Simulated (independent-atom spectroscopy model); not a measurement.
Model calculation of the angle-resolved photoelectron peak ratio of a uniform film on a substrate, with effective attenuation lengths from TPP-2M inelastic mean free paths (nominal band gaps) corrected for elastic scattering by the single-scattering albedo, Dirac-Hartree-Slater cross sections, magic-angle geometry in the dipole approximation. Angles are from the surface normal. Film CuO (5.68 g/cm³) on Si (2.33 g/cm³), photon energy 9251.7 eV, peaks Cu 1s (film) and Si 1s (substrate).

Attenuation lengths: 0.585 nm for the film peak in the film, 9.24 nm for the substrate peak in the film and 12.1 nm in the substrate.

Problem. The model is R = R∞·[1 − exp(−d/(L_f cos θ))]/exp(−d/(L_s cos θ)), with L_f and L_s the lengths of the film and substrate peaks in the film, and R∞ = 0.5605 the ratio of the two bulk signals. How thick is the film?

```csv
emission angle (°),film/substrate ratio
0,0.695
10,0.698
20,0.709
30,0.728
40,0.759
45,0.781
50,0.809
55,0.848
```

Solution. d = 2.2 nm. At normal emission 1 − exp(−d/L_f) = 0.977 and exp(−d/L_s) = 0.788, which gives R ≈ 0.695.
